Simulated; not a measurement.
The end point of a relaxation of WC. Space group P-6m2 (No. 187), AFLOW prototype AB_hP2_187_d_a (B_h, as in WC). These are r2SCAN (plane waves to 500 eV, PAW, scalar-relativistic) values and carry that method's errors.

```cif
data_CW
_chemical_formula_sum 'W1 C1'
_space_group_name_H-M_alt 'P 1'
_space_group_IT_number 1
_cell_length_a 2.91216
_cell_length_b 2.91216
_cell_length_c 2.83622
_cell_angle_alpha 90.000
_cell_angle_beta 90.000
_cell_angle_gamma 120.000
loop_
_space_group_symop_operation_xyz
  'x, y, z'
loop_
_atom_site_label
_atom_site_type_symbol
_atom_site_fract_x
_atom_site_fract_y
_atom_site_fract_z
_atom_site_occupancy
W1 W 0.00000 0.00000 0.50000 1
C1 C 0.33333 0.66667 0.00000 1
```

```json
{
  "volume_per_atom": "10.42 Å³",
  "band_gap": "no gap (metallic)",
  "Density of states at the Fermi level": "about 0.13 states/eV/atom (0.05 eV Fermi–Dirac broadening, 18×18×16 k-mesh)",
  "shortest_distances": "C–W 2.20 Å; W–W 2.84 Å; C–C 2.84 Å",
  "k-mesh": "18×18×16"
}
```

Band energies at high-symmetry points (eV from the Fermi level; labels of this space group; no spin-orbit coupling), from −5 eV up to 3.1 eV:

```json
[
 {"point": "Γ", "energies": "-4.46 -3.48 -3.48 0.12"},
 {"point": "M", "energies": "-3.72 -3.67 -0.51 2.49"},
 {"point": "K", "energies": "-4.68 -3.57 0.76 0.99 2.14"},
 {"point": "A", "energies": "-2.10 -2.10 -0.57 -0.57"},
 {"point": "L", "energies": "-4.48 -4.35 0.23"},
 {"point": "H", "energies": "-1.72 -0.72"}
]
```

No spin polarisation in the result.

It was reached from a disturbed copy of a P6/mmm (No. 191) cell, against which it lies -1.33 eV/atom.
